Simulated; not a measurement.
## Strain response of MgAgF$_{3}$

Computed with DFT PBEsol, scalar-relativistic, plane waves, PAW. Settings: 420 eV cutoff, 8×8×8 k-mesh, Gaussian smearing of 0.02 eV, no spin polarisation.

Starting point, cell and atoms relaxed:

```
Mg Ag F
1.0
     3.91641    0.00000    0.00000
     0.00000    3.91641    0.00000
     0.00000    0.00000    3.91641
Mg Ag F
1 1 3
Direct
  0.00000 0.00000 0.00000
  0.50000 0.50000 0.50000
  0.50000 0.00000 0.00000
  0.00000 0.50000 0.00000
  0.00000 0.00000 0.50000
```

Deformation: c alone is stretched, the rest of the cell is held and the atoms relax, all within the symmetry that the strain leaves. Energies are extrapolated to zero smearing. Stress is positive in compression, on the Cartesian axes of the cell above. Gaps are Kohn–Sham gaps over the whole zone.

| strain (%) | ΔE (meV/atom) | a (Å) | b (Å) | c (Å) | σxx (GPa) | σyy (GPa) | σzz (GPa) | gap (eV) |
| --- | --- | --- | --- | --- | --- | --- | --- | --- |
| -4.5 | 14.1 | 3.916 | 3.916 | 3.740 | 2.63 | 2.63 | 9.10 | 1.83 |
| -3.0 | ? | 3.916 | 3.916 | 3.799 | ? | ? | ? | ? |
| -1.5 | 1.4 | 3.916 | 3.916 | 3.858 | 0.80 | 0.80 | 2.56 | 1.88 |
| +0.0 | 0.0 | 3.916 | 3.916 | 3.916 | -0.02 | -0.02 | -0.02 | 1.91 |
| +1.5 | 1.3 | 3.916 | 3.916 | 3.975 | -0.77 | -0.77 | -2.20 | 1.88 |
| +3.0 | ? | 3.916 | 3.916 | 4.034 | ? | ? | ? | ? |
| +4.5 | 10.3 | 3.916 | 3.916 | 4.093 | -2.11 | -2.11 | -5.61 | 1.82 |

Question: Fill in the row at -3.0 %.

Answer: ΔE 5.9 meV/atom; σxx 1.68 GPa; σyy 1.68 GPa; σzz 5.57 GPa; gap 1.85 eV.

Question: Fill in the row at +3.0 %.

Answer: ΔE 4.8 meV/atom; σxx -1.46 GPa; σyy -1.46 GPa; σzz -4.06 GPa; gap 1.84 eV.

Symmetry holds off the tilts and polar distortions that many cubic perovskites undergo.

Time and hardware: 14 of the runs behind this (inputs of 5 atoms) took 4.5 to 25 s of wall time each (median 17 s), on one thread of Arm Neoverse N1 or Arm Neoverse V1. Launch command: `dft run input.yaml --threads 1 --pin off --max-ram 2560MiB --backend cpu --events-out ev --progress --plain --runs-dir out`. The hosts were shared, so the times are rough. The program was a development build.
